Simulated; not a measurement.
The relaxed structure here is a generated cell of WC: the first start was made by placing the elements on the sites of a structure type, and the end was not matched to a known phase here, so it may be hypothetical. Known forms of WC include space group No. 187.

The end point of a relaxation of WC. Space group F-43m (No. 216), zinc blende type. Computed with r2SCAN (plane waves to 500 eV, PAW, scalar-relativistic).

```cif
data_CW
_chemical_formula_sum 'W1 C1'
_space_group_name_H-M_alt 'P 1'
_space_group_IT_number 1
_cell_length_a 3.30852
_cell_length_b 3.30852
_cell_length_c 3.30852
_cell_angle_alpha 60.000
_cell_angle_beta 60.000
_cell_angle_gamma 60.000
loop_
_space_group_symop_operation_xyz
  'x, y, z'
loop_
_atom_site_label
_atom_site_type_symbol
_atom_site_fract_x
_atom_site_fract_y
_atom_site_fract_z
_atom_site_occupancy
W1 W 0.25000 0.25000 0.25000 1
C1 C 0.00000 0.00000 0.00000 1
```

* **Volume per atom**: 12.80 Å³
* **Density**: 12.70 g/cm³
* **Band gap**: no gap (metallic)
* **Density of states at the Fermi level**: about 0.48 states/eV/atom (0.05 eV Fermi–Dirac broadening, 17×17×17 k-mesh)
* **Shortest distances**: C–W 2.03 Å; W–W 3.31 Å; C–C 3.31 Å
* **k-mesh**: 17×17×17

Band energies at high-symmetry points (eV from the Fermi level; labels of this space group; no spin-orbit coupling), from −5 eV up to 0.9 eV:

```
point                energies
-----  ----------------------
Γ                 -0.03 -0.03
X           -2.98 -2.98 -2.31
U      -3.83 -3.76 -2.60 0.51
K      -3.83 -3.76 -2.60 0.51
L                   0.87 0.87
W            -3.35 -2.26 0.10
```

No spin polarisation in the result.

The run could not lose the symmetry of its start: the end is stationary, and may be a saddle point rather than a minimum.
